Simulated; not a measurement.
# Screening candidate structures of Hf₄Cl₃

All numbers below come from DFT PBE, scalar-relativistic, plane waves, PAW. The screen uses 420 eV, coarse Γ-centred meshes (up to 0.6 Å⁻¹ on the start cell), Gaussian smearing of 0.2 eV, tolerances of 0.08 eV/Å and 0.8 GPa and 16 steps at most, with the symmetry of each start kept. No spin polarisation. Energies are free energies per atom, good to about 0.1 eV/atom between metallic cells, end volumes are rough, and groups of ends are read at 0.1 Å.

The candidates are structure types from databases with the species swapped, cells proposed by chemical analogy and random cells on Wyckoff sites, with guessed sizes.

| # | made from | sites | V start (Å³/atom) |
| --- | --- | --- | --- |
| 1 | Nb3S4 cell (P-3m1) | Hf 2d, 2d; Cl 2c, 1b | 20.5 |
| 2 | random sites (P-6m2) | Hf 3k, 1e; Cl 1f, 2i | 24.8 |
| 3 | random sites (P6/mmm) | Hf 3g, 1a; Cl 1b, 2e | 25.5 |
| 4 | random sites (P4/mmm) | Hf 4j; Cl 2e, 1b | 23.0 |
| 5 | Zr3N4 cell (R-3m) | Hf 6c, 6c; Cl 6c, 3a | 22.1 |
| 6 | random sites (P-43m) | Hf 4e; Cl 3d | 24.9 |
| 7 | proposed by analogy (P-3m1) | Hf 2c, 2d; Cl 2d, 1a | 21.2 |
| 8 | random sites (Immm) | Hf 8l; Cl 4j, 2d | 22.4 |
| 9 | random sites (P6/mmm) | Hf 4h; Cl 3g | 24.5 |
| 10 | random sites (P-6m2) | Hf 2g, 1f, 1b; Cl 3j | 22.6 |
| 11 | random sites (P6/mmm) | Hf 3g, 1b; Cl 2e, 1a | 27.9 |
| 12 | random sites (Im-3m) | Hf 8c; Cl 6b | 27.1 |
| 13 | random sites (P4/mmm) | Hf 2h, 2f; Cl 2g, 1d | 24.2 |
| 14 | random sites (P6/mmm) | Hf 2c, 2d; Cl 3f | 28.5 |
| 15 | random sites (P4/mmm) | Hf 4i; Cl 2f, 1d | 25.7 |
| 16 | Hf4Al3 cell (P6/mmm) | Hf 2e, 2d; Cl 3f | 24.9 |
| 17 | random sites (Pm-3m) | Hf 3d, 1b; Cl 3c | 26.9 |
| 18 | Zr3Se4 cell (Cmmm) | Hf 4j, 4g; Cl 4e, 2d | 22.9 |
| 19 | random sites (P6/mmm) | Hf 4h; Cl 1a, 2c | 23.8 |
| 20 | random sites (F-43m) | Hf 16e; Cl 4c, 4a, 4b | 26.3 |
| 21 | proposed by analogy (P-3m1) | Hf 2d, 2d, 2c, 2d; Cl 2d, 2d, 2c | 21.8 |
| 22 | random sites (Amm2) | Hf 4c, 2b, 2a; Cl 4c, 2a | 22.4 |
| 23 | random sites (P-6m2) | Hf 2h, 2g; Cl 2g, 1d | 25.3 |
| 24 | random sites (P-62m) | Hf 3g, 1b; Cl 2c, 1a | 22.9 |
| 25 | random sites (I4/mmm) | Hf 8g; Cl 4d, 2b | 28.8 |
| 26 | Hf4N3 cell (I4/mmm) | Hf 4e, 4c; Cl 4d, 2b | 19.8 |
| 27 | Nb4N3 cell (I4/mmm) | Hf 4c, 4e; Cl 4d, 2a | 21.0 |
| 28 | proposed by analogy (I-43d) | Hf 16c; Cl 12a | 22.4 |
| 29 | random sites (Immm) | Hf 4j, 4h; Cl 4e, 2a | 24.7 |
| 30 | proposed by analogy (P-3m1) | Hf 2d, 2d, 2d, 2c; Cl 2c, 2d, 2d | 21.8 |
| 31 | random sites (P6/mmm) | Hf 3f, 1b; Cl 2e, 1a | 22.6 |
| 32 | random sites (Pm-3m) | Hf 3c, 1a; Cl 3d | 22.9 |
| 33 | random sites (P-4m2) | Hf 4j; Cl 2g, 1a | 22.8 |
| 34 | random sites (P-6m2) | Hf 3k, 1a; Cl 1b, 2i | 28.7 |
| 35 | random sites (Cmmm) | Hf 8o; Cl 4j, 2d | 22.5 |
| 36 | proposed by analogy (Pm-3m) | Hf 1a, 3c; Cl 3d | 22.4 |

Task: Which candidates end lowest after the short relaxation, and how do the others rank?

Result: The lowest end has space group P-3m1 (No. 164) and 23.9 Å³/atom; only candidate 30 reaches it. The lowest start before relaxing, candidate 30, is that one. 1 other end lies within 0.1 eV/atom of it, so the top isn't resolved yet.

```
 #  E start (eV/atom)  E end (eV/atom)  end group  V end (Å³/atom)       finished  same end as
30               0.04             0.00      P-3m1             23.9            yes            -
21               0.04             0.01      P-3m1             23.7            yes            -
 7               0.29             0.18      P-3m1             22.4            yes            -
23               2.23             0.44      P-6m2             20.1  stopped early            -
18               1.31             0.55       Cmmm             24.2  stopped early            -
 1               1.08             0.61      P-3m1             19.4            yes            -
13               2.73             0.80     P4/mmm             27.9            yes            -
27               1.25             0.81     I4/mmm             22.4            yes            -
26               1.25             0.82     I4/mmm             22.2            yes           27
24               1.76             0.84     P6/mmm             21.7            yes            -
22               2.31             0.87       Amm2             21.3            yes            -
 8               5.71             0.98       Immm             20.1  stopped early            -
25               2.99             1.09     I4/mmm             23.9            yes            -
15               2.90             1.11     P4/mmm             22.7            yes            -
 4               2.27             1.19     P4/mmm             19.4            yes            -
16               1.34             1.19     P6/mmm             21.1            yes            -
32               1.35             1.21      Pm-3m             19.1            yes            -
17               1.66             1.21      Pm-3m             19.0            yes           32
36               1.32             1.21      Pm-3m             19.3            yes           32
33               2.97             1.22      P-4m2             47.7  stopped early            -
 5               1.32             1.22       R-3m             21.2            yes            -
12               1.62             1.24      Im-3m             19.5            yes            -
28               1.39             1.25      I-43d             19.5            yes            -
 6               2.64             1.35      P-43m             34.3            yes            -
 9               2.35             1.38     P6/mmm             28.8            yes            -
35               2.66             1.44       Cmmm             27.0            yes            -
19               3.15             1.56     P6/mmm             28.3            yes            -
34               2.02             1.61      P-6m2             27.3            yes            -
11               3.26             1.67     P6/mmm             48.5            yes            -
 3               4.31             1.73     P6/mmm             47.3            yes            -
31               6.20             1.73     P6/mmm             47.2            yes            3
20               2.54             1.86      F-43m             34.4            yes            -
29               9.41             1.87     I4/mmm             31.2            yes            -
14               3.69             1.89     P6/mmm             51.3            yes            -
10               5.16             2.03      P-6m2             29.2            yes            -
 2              13.80             2.04      P-6m2             70.6  stopped early            -
```

Energies count from the lowest end; groups are read at 0.1 Å. Cells stopped early, at the step cap or the time limit, are upper bounds. Ends are matched loosely, so a merged end can be a slightly distorted copy, and ends listed apart can be strained forms of one structure.

No dispersion correction is applied, so the spacing and binding between layers, chains or molecules are poorly described (P-3m1 at 23.9 Å³/atom, P-3m1 at 23.7 Å³/atom, P-3m1 at 22.4 Å³/atom), and this can change margins and order among such cells. These runs have no spin–orbit coupling, which can matter for Hf. A magnetic state wasn't ruled out in cells without spin, among them P-3m1 at 22.4 Å³/atom, P-3m1 at 19.4 Å³/atom. The runs shown took about 95 CPU minutes on Intel(R) Xeon(R) Processor @ 2.70GHz, a shared host. Some structure types and database cells were kept out of the candidates from the start, so a known form may be missing.
